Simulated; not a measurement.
YbPb:
```
CELL_PARAMETERS angstrom
      3.58120     0.00000     0.00000
      0.00000     3.58120     0.00000
      0.00000     0.00000     4.41865
ATOMIC_POSITIONS crystal
  Pb 0.00000 0.00000 0.00000
  Yb 0.50000 0.50000 0.50000
```

Relaxed with r²SCAN. Special points in fractions of this cell's reciprocal vectors: Γ (0.000, 0.000, 0.000); X (0.000, 0.500, 0.000); M (0.500, 0.500, 0.000); Z (0.000, 0.000, 0.500); R (0.000, 0.500, 0.500); A (0.500, 0.500, 0.500).

**Question.** List the band energies nearest the Fermi level at these points for the unnamed program at the r²SCAN level (PAW).

**Answer.** In eV from the Fermi level; about four levels below and three above (degenerate sets whole), none deeper than 8.9 eV; points with the same levels are listed once.

```csv
k,below,above
Γ,-0.44 -0.44 -0.39 -0.13,0.10 1.02 3.31 3.31
X,-0.43 -0.40 -0.37 -0.36,1.40 2.32 4.64
M,-0.41 -0.35 -0.35 -0.35,0.86 2.51 2.51
Z,-0.43 -0.39 -0.38 -0.38,1.17 1.82 1.82
R,-0.42 -0.37 -0.36 -0.27,3.95 4.67 4.72
A,-0.43 -0.43 -0.41 -0.39 -0.35,3.84 4.08 4.08
```

Space group P4/mmm (L1₀ or tetragonal B2). The workflow started from an entry of the Crystallography Open Database (COD). Its standing as an ambient phase is unchecked. The cell was relaxed with r²SCAN under the symmetry of its start; whether a distortion lowers the energy is not shown. The workflow began spin-polarised and lost its moments. The cell computed holds one magnetic atom, so no antiferromagnetic order was within reach. The 4f shell is in the valence. No Hubbard U is applied. Spin–orbit coupling is left out wherever it is not named.

Potentials: the later of the program's two PAW sets.
